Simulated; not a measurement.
YbAg (CsCl type, Pm-3m) at seven volumes, the unnamed program at the r²SCAN level (PAW), scaled uniformly. One row is withheld.

```
V (Å³/atom)  P (GPa)
-----------  -------
21.574          6.22
22.285          3.78
22.997          1.73
23.708          0.00
24.419             ?
25.130         -2.69
25.842         -3.72
```

**Question.** Fit the shown pressures and predict the withheld one.

**Answer.** P = (3/2)B₀(x^(7/2) − x^(5/2))[1 + (3/4)(B′ − 4)(x − 1)] with x = (V₀/V)^(2/3). Least squares on the six rows gives V₀ = 23.708 Å³/atom, B₀ = 52.8 GPa, B′ = 4.69. At V = 24.419, x = 0.9805 and P = -1.46 GPa. The run itself gave -1.46 GPa.

The workflow started from an entry of the Crystallography Open Database (COD), which files this formula under 2 space groups. Its standing as an ambient phase is unchecked. Symmetry was held in the r²SCAN relaxation; whether a distortion lowers the energy is not shown. The workflow began spin-polarised and lost its moments. The 4f shell is in the valence. No Hubbard U is applied. Scalar-relativistic: spin–orbit coupling is off unless named, which matters more the heavier the elements.

Potentials: the later of the program's two PAW sets.
